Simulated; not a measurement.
MoN in space group P-6m2 (No. 187; Mo on 1a, N on 1f), a = b = 2.8311 Å, c = 2.8061 Å, α = β = 90.00°, γ = 120.00°.

Relaxed with LDA.

Problem. Decompose the optical modes at the zone centre into irreducible representations, and say which are infrared and Raman allowed.

Solution. Point group -6m2: Γ_opt = A2'' + E'. Infrared: A2'', E'. Raman: E'.

Problem. Assign frequencies (DFPT, LDA in a plane-wave PAW code).

Solution. A2'' 520, E' 521 cm⁻¹.

The first step of the workflow began from a Materials Project structure, measured or hypothetical; the Crystallography Open Database copy checked does not list it. COD files the formula under space group No. 186, so this cell is another polymorph or a model. Its standing as an ambient phase is unchecked. Symmetry was held in the LDA relaxation; of distortions, only those at the zone centre were tested. The run is not spin-polarised. With an odd number of electrons in the cell and no spin polarisation, the count alone makes it a metal. As this level gives no gap, phonon frequencies hold no LO–TO term and depend on the k-mesh and smearing (Fermi–Dirac, 0.1 eV here).

Potentials: the earlier of the program's two PAW sets. The files were generated under PBE; for other functionals the program regenerates the frozen cores, and for LDA and PBEsol the local potential too.
